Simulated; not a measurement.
A run. Input:

Input:
```yaml
crystal:
  lattice:
    - [1.0881334489, 1.2976722317, -7.3482291892]
    - [0.976080796, -3.1518512904, 0.0]
    - [-3.0889122162, 0.0, 0.0]
  atoms:
    - { symbol: Hg, position: [0.6672956964, 0.3023553413, 0.3860042828] }
    - { symbol: Hg, position: [0.3327043036, 0.6976446587, 0.6139957172] }
    - { symbol: Hg, position: [0.0, 0.0, 0.0] }
kpoints:
  mp_grid: { grid: [6, 13, 14] }
basis: { xc_grid: 2 }
hamiltonian:
  xc: pbesol
  pseudopotentials: { kind: paw }
scf:
  occupations: { method: gaussian, width: 0.1 }
relax:
  f_tol: 0.01
  max_steps: 150
  cell: { stress_tol: 0.1 }
output: { eigenvalues: true }
```

Output (shortened):

```
Pseudopotential: Hg, paw, valence charge 20
Functional definition: PBEsol
Crystal: 3 atoms, lattice volume = 71.541 Å³
Basis set: ecut = 420 eV, 1409 PW (Γ), exchange–correlation on 108×48×48 points (8 copies of the dense FFT grid, shifted against one another)
Bands: 36, of which v1, the nominal top of the filled ones, is band 30 counted from 1 (29 counted from 0)
Symmetry: 2 space group operations
Space group: P-1 (ITA 2), of the structure as read, at distance tolerance 4.2e-5 Å
k-points: 548 of 1092
SCF iter   1: F=—  HF=-41004.008578 eV  |F-HF|=—  |Δ(HF+E_count)|=         —  Δρ=3.42e-3  dr2=7.36e-3  ethr=1.77e-3  ⟨swp⟩=5.9  Hψ=71323  notcnv=0  defer=29
preconditioner: auto → Kerker (q_TF=auto, 2.649 Å⁻¹)
SCF iter   2: F=—  HF=-41004.008120 eV  |F-HF|=—  |Δ(HF+E_count)|=   4.59e-4  Δρ=1.49e-3  dr2=1.20e-3  ethr=1.23e-5  ⟨swp⟩=2.1  Hψ=32818  notcnv=0  defer=41
SCF iter   3: F=—  HF=-41004.007759 eV  |F-HF|=—  |Δ(HF+E_count)|=   3.60e-4  Δρ=4.01e-4  dr2=5.22e-5  ethr=2.00e-6  ⟨swp⟩=2.0  Hψ=28025  notcnv=0  defer=41
SCF iter   4: F=—  HF=-41004.007769 eV  |F-HF|=—  |Δ(HF+E_count)|=   9.36e-6  Δρ=5.50e-5  dr2=2.51e-6  ethr=8.69e-8  ⟨swp⟩=2.4  Hψ=31772  notcnv=0  defer=41
SCF iter   5: F=—  HF=-41004.007768 eV  |F-HF|=—  |Δ(HF+E_count)|=   1.92e-7  Δρ=1.75e-5  dr2=6.09e-7  ethr=4.18e-9  ⟨swp⟩=2.0  Hψ=28363  notcnv=0  defer=41
SCF iter   6: F=-41004.007768 eV  HF=-41004.007768 eV  |F-HF|=5.82e-8  |Δ(HF+E_count)|=   9.67e-8  Δρ=4.88e-6  dr2=7.18e-8  ethr=1.67e-10  ⟨swp⟩=6.1  Hψ=85093  notcnv=0
SCF 1 converged in 6 iterations: F = -41004.007768 eV  dr2 = 7.18e-8
relax step   1: F+E_penalty+E_count = -41004.00776816 eV  Δ(F+E_penalty+E_count) = +0.000e0 eV  max|allowed force component| = 1.284e-2 eV/Å  Δτ_max = 0.0000 Å  P = +0.080 GPa  Ω = 71.541 Å³  (6 SCF iters, dr2 threshold 1.00e-7 eV, accepted)
Crystal: 3 atoms, lattice volume = 71.664 Å³
Basis set: ecut = 420 eV, 1411 PW (Γ), exchange–correlation on 108×48×48 points (8 copies of the dense FFT grid, shifted against one another)
iter 1 solved again at ethr=4.74e-7 eV; its pass at ethr=3.10e-3 eV (dr2=2.84e-4 eV) is discarded
SCF iter   1: F=—  HF=-41004.008694 eV  |F-HF|=—  |Δ(HF+E_count)|=         —  Δρ=2.60e-4  dr2=5.65e-5  ethr=4.74e-7  ⟨swp⟩=2.2  Hψ=87926  notcnv=0
preconditioner: auto → Kerker (q_TF=auto, 2.649 Å⁻¹)
SCF iter   2: F=—  HF=-41004.008688 eV  |F-HF|=—  |Δ(HF+E_count)|=   6.24e-6  Δρ=1.50e-4  dr2=2.25e-5  ethr=9.42e-8  ⟨swp⟩=1.0  Hψ=19743  notcnv=0
SCF iter   3: F=—  HF=-41004.008685 eV  |F-HF|=—  |Δ(HF+E_count)|=   3.15e-6  Δρ=2.85e-5  dr2=2.10e-6  ethr=3.74e-8  ⟨swp⟩=2.4  Hψ=29351  notcnv=0
SCF iter   4: F=—  HF=-41004.008684 eV  |F-HF|=—  |Δ(HF+E_count)|=   2.55e-7  Δρ=1.36e-5  dr2=3.34e-7  ethr=3.49e-9  ⟨swp⟩=2.4  Hψ=29526  notcnv=0
SCF iter   5: F=-41004.008684 eV  HF=-41004.008684 eV  |F-HF|=2.93e-8  |Δ(HF+E_count)|=   6.83e-8  Δρ=4.15e-6  dr2=4.16e-8  ethr=4.89e-10  ⟨swp⟩=4.7  Hψ=63690  notcnv=0
SCF 2 converged in 5 iterations: F = -41004.008684 eV  dr2 = 4.16e-8
relax step   2: F+E_penalty+E_count = -41004.00868424 eV  Δ(F+E_penalty+E_count) = -9.161e-4 eV  max|allowed force component| = 5.790e-3 eV/Å  Δτ_max = 0.0048 Å  P = +0.013 GPa  Ω = 71.664 Å³  energy of the carried Pulay correction = -2.975e-5 eV  (5 SCF …
Crystal: 3 atoms, lattice volume = 71.872 Å³
Basis set: ecut = 420 eV, 1417 PW (Γ), exchange–correlation on 108×48×48 points (8 copies of the dense FFT grid, shifted against one another)
iter 1 solved again at ethr=6.44e-6 eV; its pass at ethr=3.10e-3 eV (dr2=3.86e-3 eV) is discarded
SCF iter   1: F=—  HF=-41004.002104 eV  |F-HF|=—  |Δ(HF+E_count)|=         —  Δρ=2.58e-3  dr2=3.84e-3  ethr=6.44e-6  ⟨swp⟩=2.0  Hψ=111536  notcnv=0
preconditioner: auto → Kerker (q_TF=auto, 2.647 Å⁻¹)
SCF iter   2: F=—  HF=-41004.001837 eV  |F-HF|=—  |Δ(HF+E_count)|=   2.67e-4  Δρ=1.55e-3  dr2=1.60e-3  ethr=6.40e-6  ⟨swp⟩=1.0  Hψ=19728  notcnv=0
SCF iter   3: F=—  HF=-41004.001744 eV  |F-HF|=—  |Δ(HF+E_count)|=   9.34e-5  Δρ=2.40e-4  dr2=7.27e-5  ethr=2.66e-6  ⟨swp⟩=2.1  Hψ=27276  notcnv=0
SCF iter   4: F=—  HF=-41004.001736 eV  |F-HF|=—  |Δ(HF+E_count)|=   7.26e-6  Δρ=5.44e-5  dr2=8.05e-6  ethr=1.21e-7  ⟨swp⟩=2.5  Hψ=27617  notcnv=0
SCF iter   5: F=—  HF=-41004.001735 eV  |F-HF|=—  |Δ(HF+E_count)|=   1.46e-6  Δρ=2.11e-5  dr2=1.16e-6  ethr=1.34e-8  ⟨swp⟩=1.7  Hψ=22300  notcnv=0
SCF iter   6: F=-41004.001735 eV  HF=-41004.001735 eV  |F-HF|=1.23e-7  |Δ(HF+E_count)|=   1.13e-7  Δρ=9.60e-6  dr2=1.75e-7  ethr=3.11e-10  ⟨swp⟩=5.5  Hψ=77080  notcnv=0
SCF 3 converged in 6 iterations: F = -41004.001735 eV  dr2 = 1.75e-7
relax step   3: F+E_penalty+E_count = -41004.00173463 eV  Δ(F+E_penalty+E_count) = +6.950e-3 eV  max|allowed force component| = 1.324e-1 eV/Å  Δτ_max = 0.0533 Å  P = -0.052 GPa  Ω = 71.872 Å³  energy of the carried Pulay correction = -7.974e-5 eV  (6 SCF …
Crystal: 3 atoms, lattice volume = 71.593 Å³
iter 1 solved again at ethr=3.40e-6 eV; its pass at ethr=3.10e-3 eV (dr2=2.04e-3 eV) is discarded
SCF iter   1: F=—  HF=-41004.010844 eV  |F-HF|=—  |Δ(HF+E_count)|=         —  Δρ=1.52e-3  dr2=1.89e-3  ethr=3.40e-6  ⟨swp⟩=2.5  Hψ=106088  notcnv=0
preconditioner: auto → Kerker (q_TF=auto, 2.649 Å⁻¹)
SCF iter   2: F=—  HF=-41004.010775 eV  |F-HF|=—  |Δ(HF+E_count)|=   6.94e-5  Δρ=9.25e-4  dr2=8.50e-4  ethr=3.15e-6  ⟨swp⟩=1.0  Hψ=19728  notcnv=0
SCF iter   3: F=—  HF=-41004.010720 eV  |F-HF|=—  |Δ(HF+E_count)|=   5.49e-5  Δρ=1.55e-4  dr2=5.22e-5  ethr=1.42e-6  ⟨swp⟩=1.4  Hψ=19993  notcnv=0
SCF iter   4: F=—  HF=-41004.010708 eV  |F-HF|=—  |Δ(HF+E_count)|=   1.18e-5  Δρ=6.62e-5  dr2=8.03e-6  ethr=8.71e-8  ⟨swp⟩=1.7  Hψ=22053  notcnv=0
SCF iter   5: F=—  HF=-41004.010704 eV  |F-HF|=—  |Δ(HF+E_count)|=   4.19e-6  Δρ=2.57e-5  dr2=1.22e-6  ethr=1.34e-8  ⟨swp⟩=2.3  Hψ=32318  notcnv=0
SCF iter   6: F=—  HF=-41004.010704 eV  |F-HF|=—  |Δ(HF+E_count)|=   7.42e-8  Δρ=8.96e-6  dr2=2.11e-7  ethr=2.03e-9  ⟨swp⟩=1.5  Hψ=20935  notcnv=0
SCF iter   7: F=—  HF=-41004.010704 eV  |F-HF|=—  |Δ(HF+E_count)|=   3.76e-8  Δρ=3.17e-6  dr2=1.04e-8  ethr=3.52e-10  ⟨swp⟩=1.7  Hψ=20305  notcnv=0
SCF iter   8: F=—  HF=-41004.010704 eV  |F-HF|=—  |Δ(HF+E_count)|=   2.40e-9  Δρ=6.36e-7  dr2=2.91e-10  ethr=1.73e-11  ⟨swp⟩=2.0  Hψ=29557  notcnv=0
SCF iter   9: F=-41004.010704 eV  HF=-41004.010704 eV  |F-HF|=2.18e-11  |Δ(HF+E_count)|=  7.28e-12  Δρ=2.29e-7  dr2=4.37e-11  ethr=1.00e-12  ⟨swp⟩=4.0  Hψ=64932  notcnv=0
SCF 4 converged in 9 iterations: F = -41004.010704 eV  dr2 = 4.37e-11
relax step   4: F+E_penalty+E_count = -41004.01070363 eV  Δ(F+E_penalty+E_count) = -2.019e-3 eV  max|allowed force component| = 4.150e-3 eV/Å  Δτ_max = 0.0359 Å  P = +0.023 GPa  Ω = 71.593 Å³  energy of the carried Pulay correction = -1.251e-5 eV  (9 SCF iters, accepted)
Crystal: 3 atoms, lattice volume = 71.593 Å³
iter 1 solved again at ethr=3.09e-9 eV; its pass at ethr=3.10e-3 eV (dr2=1.85e-6 eV) is discarded
SCF iter   1: F=—  HF=-41004.010630 eV  |F-HF|=—  |Δ(HF+E_count)|=         —  Δρ=2.15e-4  dr2=8.48e-7  ethr=3.09e-9  ⟨swp⟩=4.9  Hψ=137921  notcnv=0
preconditioner: auto → Kerker (q_TF=auto, 2.649 Å⁻¹)
SCF iter   2: F=—  HF=-41004.010674 eV  |F-HF|=—  |Δ(HF+E_count)|=   4.38e-5  Δρ=1.09e-4  dr2=2.22e-7  ethr=1.41e-9  ⟨swp⟩=1.0  Hψ=19729  notcnv=0
SCF iter   3: F=—  HF=-41004.010689 eV  |F-HF|=—  |Δ(HF+E_count)|=   1.57e-5  Δρ=1.00e-6  dr2=1.88e-10  ethr=3.71e-10  ⟨swp⟩=2.4  Hψ=27812  notcnv=0
SCF iter   4: F=-41004.010689 eV  HF=-41004.010689 eV  |F-HF|=0.00e0  |Δ(HF+E_count)|=  4.15e-10  Δρ=2.70e-7  dr2=2.96e-11  ethr=1.00e-12  ⟨swp⟩=5.3  Hψ=76129  notcnv=0
SCF 5 converged in 4 iterations: F = -41004.010689 eV  dr2 = 2.96e-11
relax step   5: F+E_penalty+E_count = -41004.01068932 eV  Δ(F+E_penalty+E_count) = +1.431e-5 eV  max|allowed force component| = 4.148e-3 eV/Å  Δτ_max = 0.0000 Å  P = +0.022 GPa  Ω = 71.593 Å³  stress off target by 9.64e-2 GPa  SCF on the basis re-selected at …
basis re-selected at this cell: Δ(F+E_penalty+E_count) = +1.431e-5 eV, ΔP = -0.001 GPa vs the last step
the relaxation is at rest under the 2 symmetry operations that the run kept from its start: a minimum is not shown …
SCF converged after 4 iterations
Stability not checked: this state was not tested for a lower state beside it, because too few of the mixer's solves of this state at the end of the SCF gave a …
Free energy (F): -41004.010689 eV
Harris-Foulkes:  -41004.010689 eV  (|F-HF|=0.00e0)
Internal energy: -41004.007109 eV  (E = F + TS)
E sigma→0 (E₀):  -41004.008899 eV
Entropy (-TS):   -0.003581 eV (-1.194 meV/atom)
Fermi energy:    14.341576 eV
--- Per-component energies (eV) ---
  E_band       = -1180.237874
  E_kinetic    = 1813.817897
  E_local      = -7555.635590  (includes V_loc(G=0)·N_el)
  E_nonlocal   = 228.571403
  E_hartree    = 3227.016920
  E_xc         = -657.385476
  E_vxc        = -785.726451  (∫ρ·V_xc dr)
  E_paw        = -29403.429607  (= ΣΔE_a)
  E_vpaw       = -1335.301764  (= ΣTr[D̂ρ^β])
  E_aug_tail   = 0.002668  (compensation charges beyond the density's cutoff)
  E_ewald      = -8657.951278
  E_core_change = 0.985954  (= ΣΔE_core)
  E_smearing   = -0.003581  (= −TS)
  E_closure    =  0.000000  (closes the sum)
  Σ components = -41004.010689   (vs F -41004.010689, Δ=0.00e0)
  [band-id]    e_kinetic+e_local+e_nonlocal+2·e_hartree+e_vxc+e_vpaw+e_augmentation_tail = -1180.237998   (vs E_band -1180.237874, Δ=-1.24e-4)
--- Forces (eV/Å), atoms counted from 1 ---
  atom   1  Hg    -0.00160537    -0.00414755    -0.00000519
  atom   2  Hg     0.00160537     0.00414755     0.00000519
  atom   3  Hg     0.00000000     0.00000000     0.00000000
  max |Σ_I F_I| component: 0.00e0 eV/Å
--- Stress (GPa, compression-positive) ---
        0.055339      -0.010755      -0.039922
       -0.010755      -0.012802       0.050497
       -0.039922       0.050497       0.022676
  P = ⅓ Tr σ = 0.0217 GPa (0.217 kbar)
--- Band table (eV; the first three rows and the last of 548) ---
  k-point 0: bands = ["-100.3322", "-100.3314", "-100.3267", "-48.7324", "-48.7293", "-48.7133", "-48.7110", "-48.7034", "-48.7016", "-48.6993", "-48.6983", "-48.6967", "5.4259", "6.7093", "6.7112", "6.9779", "7.0217", "7.2539", "7.3594", "7.6868", "7.9460", …
  k-point 1: bands = ["-100.3322", "-100.3313", "-100.3267", "-48.7332", "-48.7287", "-48.7131", "-48.7110", "-48.7045", "-48.7025", "-48.7000", "-48.6988", "-48.6975", "5.5344", "6.7669", "6.7993", "6.9878", "7.0397", "7.2840", "7.3866", "7.6727", "7.9171", …
  k-point 2: bands = ["-100.3320", "-100.3313", "-100.3266", "-48.7343", "-48.7281", "-48.7132", "-48.7111", "-48.7070", "-48.7055", "-48.7028", "-48.7002", "-48.6983", "5.8460", "6.8970", "7.0070", "7.0458", "7.0977", "7.3216", "7.4973", "7.6462", "7.8444", …
  k-point 547: bands = ["-100.3316", "-100.3314", "-100.3264", "-48.7346", "-48.7285", "-48.7238", "-48.7174", "-48.7111", "-48.7079", "-48.7045", "-48.7024", "-48.6984", "6.5442", "6.7213", "6.7933", "7.0178", "7.1274", "7.3380", "7.7427", "7.9695", …
--- Relaxed structure (4 steps of the walk, 3 accepted, 1 SCFs on fresh bases) ---
  F+E_penalty+E_count = -41004.01068932 eV   max|allowed force component| = 4.148e-3 eV/Å   (the final SCF, on the basis selected at the relaxed cell)
  cell:  # Å, volume = 71.5928 Å³
    - [1.1684857179656285, 1.4032456946476222, -7.370460402097198]
    - [0.9745896364267048, -3.132738194795078, 0.037764404776638484]
    - [-3.1114375752056347, -0.008437146591166124, 0.02895144566261406]
  atoms:
    - { symbol: Hg, position: [0.6666007740726237, 0.29538619302761654, 0.39432130754084493] }
    - { symbol: Hg, position: [0.33339922592737625, 0.7046138069723835, 0.6056786924591551] }
    - { symbol: Hg, position: [ 0.0, 0.0,  0.0] }
```

Cost: around 5 core-minutes (rough) on shared cores.

The first step of the workflow began from a Materials Project structure, measured or hypothetical; the Crystallography Open Database copy checked does not list it. It is not the usual solid phase (space group No. 166). The PBEsol relaxation kept the symmetry of its start; whether a distortion lowers the energy is not shown. The substance is a gas or liquid at ambient conditions. Scalar-relativistic: spin–orbit coupling is off unless named, which matters more the heavier the elements.

Potentials: the later of the program's two PAW sets.

The program is a plane-wave DFT code.
